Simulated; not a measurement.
Is this NbAl4Ga2 stable against decomposition?

Level of theory: DFT PBE, scalar-relativistic, plane waves, PAW. All cells share a 420 eV cutoff and Γ-centred k meshes spaced about 0.3 Å⁻¹ or finer (0.25 for metals, 2π included). No spin polarisation.

Formation energies are uncorrected and refer to the elements' standard structures at the same level.

These are static total energies at zero pressure.

The competitors are the elements and 12 reference phases of this chemical system (from databases or known types, among them Al3Ga, AlGa3, Nb2Al, Nb2Al3Ga3, Nb3Al, Nb3Ga, Nb3Ga2, Nb5Ga13), relaxed at the same level; other known phases may be missing.

The candidate was reached from: random cell.

```
Al Nb Ga
1.0
    -2.81786    2.81786    3.88001
     2.81786   -2.81786    3.88001
     2.81786    2.81786   -3.88001
Al Nb Ga
4 1 2
Direct
  0.50000 0.50000 0.50000
  0.00000 0.00000 0.50000
  0.50000 0.00000 0.00000
  0.00000 0.50000 0.00000
  0.50000 0.50000 0.00000
  0.50000 0.00000 0.50000
  0.00000 0.50000 0.50000
```

The lowest competing mixture at this composition:

```
phase       space group             source  share of atoms  ΔE_f (eV/atom)
   Al                 -            element          0.1429           0.000
   Ga                 -            element          0.2857         -0.0013
NbAl3  I4/mmm (No. 139)  Materials Project          0.5714          -0.422
```

The lowest database cell of Ga (-0.0013) lies slightly below the reference, hence the non-zero entry.

Problem. What are the hull's energy here, the candidate's formation energy and its margin?

Solution. The hull lies at -0.242 eV/atom, the weighted sum of the last column. The candidate has -0.116 eV/atom, which is 126 meV/atom above it (125 meV/atom from unrounded values). The candidate matches no cell in the subsets of the Crystallography Open Database and the Materials Project at hand. It is metastable at best. Phonons aren't part of this comparison.
